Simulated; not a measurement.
FGe:
```xyz
4
Lattice="4.2845 0.0000 0.0000 -2.1423 3.7105 0.0000 0.0000 0.0000 35.0000" Properties=species:S:1:pos:R:3 pbc="T T F"
Ge     0.0000     2.4737    17.2073
Ge     2.1423     1.2368    17.7927
F      0.0000     2.4737    15.4359
F      2.1423     1.2368    19.5641
```
Free-standing layer in the xy plane with vacuum along z and no interaction between images.

Relaxed with PBE.

### Question
Decompose the optical modes at Γ and say which are infrared and Raman allowed.

### Answer
Point group -3m: 2A1g + A2u + 2Eg + Eu. Infrared: A2u, Eu. Raman: A1g, Eg.

### Question
Assign frequencies (DFPT, the unnamed program at the PBE level (PAW)).

### Answer
Eu 81, Eg 116, A1g 170, Eg 283, A1g 649, A2u 667 cm⁻¹.

Space group P-3m1 (capped honeycomb (chair)-type). The layer was typed in or built on a layer type; whether it exists free-standing was not checked. The cell was relaxed with PBE under the symmetry of its start; its stability against distortions is not shown here. In an isolated layer the LO–TO splitting vanishes at Γ, so the frequencies need no such term. They were computed on an 18×18×1 k-mesh with Fermi–Dirac smearing of 0.1 eV.

Potentials: the later of the program's two PAW sets.
